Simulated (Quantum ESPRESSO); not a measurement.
Field gradients of N2 from the PAW reconstruction of the field gradient on a scalar-relativistic PBE ground state (a modified build of Quantum ESPRESSO, JTH datasets). The input of pw.x:

```
&CONTROL
  calculation = 'scf'
  prefix = 'x'
  pseudo_dir = './pseudo'
  outdir = './out'
  tprnfor = .true.
/
&SYSTEM
  ibrav = 0
  nat = 4
  ntyp = 1
  ecutwfc = 50
  ecutrho = 200
  occupations = 'fixed'
  nbnd = 14
/
&ELECTRONS
  conv_thr = 1e-11
/
ATOMIC_SPECIES
N 14.007 N.GGA_PBE-JTH.UPF
CELL_PARAMETERS angstrom
    4.167229981202     0.000000000000     0.000000000000
   -2.083614990601     3.608927027133     0.000000000000
    0.000000000000     0.000000000000     7.006000000000
ATOMIC_POSITIONS crystal
N      0.333333000000     0.666667000000     0.328930000000
N      0.666666333333     0.333333666667     0.671070000000
N      0.666666333333     0.333333666667     0.828930000000
N      0.333333000000     0.666667000000     0.171070000000
K_POINTS automatic
6 6 3 0 0 0
```
The geometry is a computed Materials Project entry, not a measured one. It is N2 in P6₃/mmc; whether this form has been observed was not checked. Stability against distortions was not tested. Forces on the atoms reach 0.50 eV/Å at this level.

Vzz is the sum of three terms, each taken along its main axis: the smooth valence density, the ions (nucleus and frozen core) with the augmentation charges of all other spheres, and the all-electron minus smooth density in the atom's own sphere. The split hangs on the datasets.  Cores are frozen. Against all-electron runs on small test molecules, this scheme's |Vzz| missed by under 1 % on N.

| site | smooth valence density | ions and other spheres | own sphere | Vzz (a.u.) |
|---|---|---|---|---|
| N (atoms 1, 2, 3, 4) | -1.502 | 1.063 | (withheld) | (withheld) |

Q: Some entries are withheld; supply them.

A: 
- N (atoms 1, 2, 3, 4), own sphere: -0.762
- N (atoms 1, 2, 3, 4), Vzz (a.u.): -1.201
